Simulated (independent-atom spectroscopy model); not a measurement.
# Microprobe k-ratios of Pr₅Sb₃

Material: Pr₅Sb₃, density 7.007 g/cm³ (from a DFT-relaxed cell). Simulated microprobe data: single-scattering Monte Carlo (8000 tracks, Dirac elastic cross sections, Joy-Luo stopping), k-ratios against notional pure-element standards, absorption on the way out, no fluorescence or Coster-Kronig feeding. H to Be give no line.

Beam 20 keV at normal incidence, take-off angle 40°.

```
 line  mass share (%)  k-ratio  k / mass fraction  escaping fraction  mean depth (nm)
Pr Lα            65.9    0.605               0.92               0.84              350
Sb Lα            34.1    0.322               0.94               0.80              370
```

Run: 0.94 s of CPU time on 1 thread of Intel(R) Xeon(R) Processor @ 2.60GHz (shared host), peak memory 0.87 GiB. The time includes the standards where they had not yet been cached.
